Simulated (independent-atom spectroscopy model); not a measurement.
Calculated thin-foil intensities (RBEB ionisation, xraylib yields and rates) for an ideal detector. Only a fixed set of main lines is modelled (Kα, Kβ; from Sc Lℓ, Lη, Lα, Lβ1-4,6,15, Lγ1-3; from Gd Mα and Mβ, which are rough), and Siegbahn partners within 80 eV are merged at their weighted mean. Lines under 0.5 % are left out. Conditions: 120 keV beam, spectrum up to 10 keV.

**Question.** Every element of the compound shows at least one peak. Which elements are present, and in what ratio?

| energy (keV) | relative intensity |
| --- | --- |
| 0.677 | 100.0 |
| 0.743 | 2.3 |
| 0.760 | 0.59 |
| 0.851 | 31.2 |
| 0.868 | 8.6 |
| 0.884 | 1.9 |
| 0.907 | 0.67 |
| 0.940 | 1.7 |
| 1.012 | 33.5 |
| 1.035 | 13.0 |
| 1.107 | 1.7 |
| 7.472 | 30.5 |
| 8.265 | 4.1 |
| 8.631 | 28.3 |
| 9.572 | 3.9 |

In this model the signal per atom, relative to the largest, is 0.597 for the peak at 0.677, 0.931 for the peak at 0.851, 1.00 for the peak at 1.012.

**Answer.** ZnNiF₅. Assignments: 0.677 F Kα1,2, 0.743 Ni Lℓ, 0.760 Ni Lη, 0.851 Ni Lα1,2, 0.868 Ni Lβ1, 0.884 Zn Lℓ, 0.907 Zn Lη, 0.940 Ni Lβ3,4, 1.012 Zn Lα1,2, 1.035 Zn Lβ1, 1.107 Zn Lβ3,4, 7.472 Ni Kα1,2, 8.265 Ni Kβ1,3, 8.631 Zn Kα1,2, 9.572 Zn Kβ1,3. Intensity over signal per atom gives F 100.0/0.597 ≈ 170, Ni 31.2/0.931 ≈ 34, Zn 33.5/1.00 ≈ 34, in the ratio 5 : 1 : 1.
